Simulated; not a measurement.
The relaxed structure here is a generated cell of Ga: the first start was made by placing the elements on the sites of a structure type, and the end was not matched to a known phase here, so it may be hypothetical. Known forms of Ga include space group No. 64.

A relaxed structure of Ga. Space group I4/mmm (No. 139), AFLOW prototype A_tI4_139_e (as in Si). These are r2SCAN (plane waves to 500 eV, PAW, scalar-relativistic) values and carry that method's errors.

```cif
data_Ga2
_chemical_formula_sum 'Ga2'
_space_group_name_H-M_alt 'P 1'
_space_group_IT_number 1
_cell_length_a 4.47706
_cell_length_b 4.47706
_cell_length_c 4.47706
_cell_angle_alpha 138.079
_cell_angle_beta 138.079
_cell_angle_gamma 60.782
loop_
_space_group_symop_operation_xyz
  'x, y, z'
loop_
_atom_site_label
_atom_site_type_symbol
_atom_site_fract_x
_atom_site_fract_y
_atom_site_fract_z
_atom_site_occupancy
Ga1 Ga 0.84089 0.84089 0.00000 1
Ga2 Ga 0.15911 0.15911 0.00000 1
```

For Ga, the volume per atom is 19.81 Å³ and the band gap comes out as zero (metallic). The density of states at the Fermi level comes out as about 0.25 states/eV/atom (0.05 eV Fermi–Dirac broadening, 20×20×20 k-mesh), the shortest distances is Ga–Ga 2.46 Å and the k-mesh is 20×20×20.

Band energies at high-symmetry points (eV from the Fermi level; labels of this space group; no spin-orbit coupling), from −5 eV up to 1.4 eV:

| point | energies |
|---|---|
| Γ | -1.08 0.30 |
| X | -4.67 -3.49 -1.99 -1.95 0.89 |
| P | -4.64 -2.89 -2.89 -2.21 |
| N | -1.99 0.81 |
| M | – |
| S | -3.94 |
| S0 | -3.94 |
| R | -4.74 -4.46 -3.24 -0.51 0.95 |

No spin polarisation in the result.

The run could not lose the symmetry of its start: the end is stationary, and may be a saddle point rather than a minimum.
